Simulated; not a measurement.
# How far is this Mo2C from the hull?

Method: DFT PBE, scalar-relativistic, plane waves, PAW. Settings: cutoff 420 eV, Γ-centred meshes spaced at most about 0.3 Å⁻¹, and about 0.25 Å⁻¹ or finer for metals (2π included), Gaussian smearing. No spin polarisation.

Formation energies are uncorrected and refer to the elements' standard structures at the same level.

These are static total energies at zero pressure. The reference form of C is held partly by dispersion forces, which this level lacks.

The competitors are the elements and 2 reference phases of this chemical system (from databases or known types: Mo2C, MoC), relaxed at the same level; other known phases may be missing.

The candidate was reached from: Ca2Si type (Fm-3m).

Space group Fm-3m (No. 225). a = 5.338 Å, b = 5.338 Å, c = 5.338 Å, α = 90.00°, β = 90.00°, γ = 90.00°
```csv
atom,site,symmetry,x,y,z
Mo,8c,-43m,0.2500,0.2500,0.7500
C,4a,m-3m,0.0000,0.0000,0.0000
```

Question: Is it stable, and against what?

Answer: Not the lowest form: another structure of the same formula lies lower. Its formation energy is 0.661 eV/atom. The lowest competing phase at this composition is this:

| phase | space group | source | share of atoms | ΔE_f (eV/atom) |
| --- | --- | --- | --- | --- |
| Mo2C | Pbcn (No. 60) | Materials Project | 1.0000 | -0.140 |

The candidate lies 0.80 eV/atom above this phase. The candidate matches no cell in the subsets of the Crystallography Open Database and the Materials Project at hand. The margin is far too high for a likely synthesis. Shaken at random and relaxed again it fell by 0.73 eV/atom, so it probably isn't a firm minimum. It has the anti-fluorite type.
